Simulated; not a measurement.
## KNaICl: an elastic constant from a strain scan

The calculation used DFT PBEsol, scalar-relativistic, plane waves, PAW. The runs took a 420 eV cutoff, a Γ-centred 6×6×4 mesh and Gaussian smearing (0.05 eV). No spin polarisation. Energies are free energies at this smearing, counted from the undisturbed cell; pressure is positive in compression.

Reference structure (relaxed at this level; it needn't be the usual structure):

```yaml
crystal:
  lattice:
    - [4.42597, 0.00000, 0.00000]
    - [0.00000, 4.42597, 0.00000]
    - [0.00000, 0.00000, 6.68441]
  atoms:
    - { symbol: K, position: [0.50000, 0.50000, 0.50000] }
    - { symbol: Na, position: [0.00000, 0.00000, 0.00000] }
    - { symbol: I, position: [0.50000, 0.50000, 0.00000] }
    - { symbol: Cl, position: [0.00000, 0.00000, 0.50000] }
```

The cell is strained by ε times the Voigt pattern (0, 0, 1, 0, 0, 0) (xx, yy, zz, yz, xz, xy; engineering shear) with fractional coordinates fixed. The cell holds 4 atoms in V0 = 130.94 Å³. The stress column is τ = (1/V0) dE/dε, got from the stress tensor σ (compression positive) at each point as −det(1 + εP) σ : P(1 + εP)⁻¹, with P the pattern as a tensor.

```csv
ε,ΔE (meV/atom),τ (GPa)
-0.0400,5.991,-1.641
-0.0300,3.166,-1.136
-0.0200,1.306,-0.695
-0.0100,0.288,-0.311
0.0000,0.000,0.021
0.0100,0.343,0.308
0.0200,1.229,0.553
0.0300,2.580,0.763
0.0350,3.407,0.855
0.0400,?,?
```

Q: Which combination of elastic constants does this scan measure, and how large is it?

A: For small ε, τ = τ0 + Kε with K = pᵀCp, which for this pattern is C33 in the Cartesian frame shown. The parabola through τ at ε = -0.0100, 0 and 0.0100 has slope K = 31 GPa at zero. The energies per cell, E = NΔE, of the same two points give K = 2[E(ε₊)/ε₊ − E(ε₋)/ε₋]/[(ε₊ − ε₋)V0] = 31 GPa, in agreement.

Q: Predict the withheld row at ε = 0.0400 from the harmonic law, and compare.

A: ΔE = V0(τ0 ε + Kε²/2)/N = 5.230 meV/atom and τ = 1.26 GPa. The calculation gives 4.324 meV/atom and 0.94 GPa: the energy lies 17 % below the harmonic value, as bonds soften when stretched.

Cost: 10 runs of about 1 core-minutes in all, on Arm Neoverse V1 (shared hosts).